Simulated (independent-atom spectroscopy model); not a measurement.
Simulated ion backscattering from a thin film (Rutherford cross sections with L'Ecuyer screening, mean atomic weights, no energy loss or resonances); ideal resolution, and atoms about as light as the ion give no peak. Conditions: 2 MeV ⁴He ions, scattering angle 170°.

Q: Which composition gives this spectrum?

| energy (keV) | relative intensity |
| --- | --- |
| 1635 | 50.2 |
| 1819 | 100.0 |
| 1852 | 72.5 |

In this model the signal per atom, relative to the largest, is 0.173 for the peak at 1635, 0.690 for the peak at 1819, 1.00 for the peak at 1852.

A. Er₂Pb₃Se₆
B. Er₂PbSe₄
C. Er₂Pb₂Se₃
D. Er₂Pb₃Se₅

A: B. Assignments: 1635 Se, 1819 Er, 1852 Pb. Intensity over signal per atom gives Se 50.2/0.173 ≈ 290, Er 100.0/0.690 ≈ 140, Pb 72.5/1.00 ≈ 72, in the ratio 4 : 2 : 1.
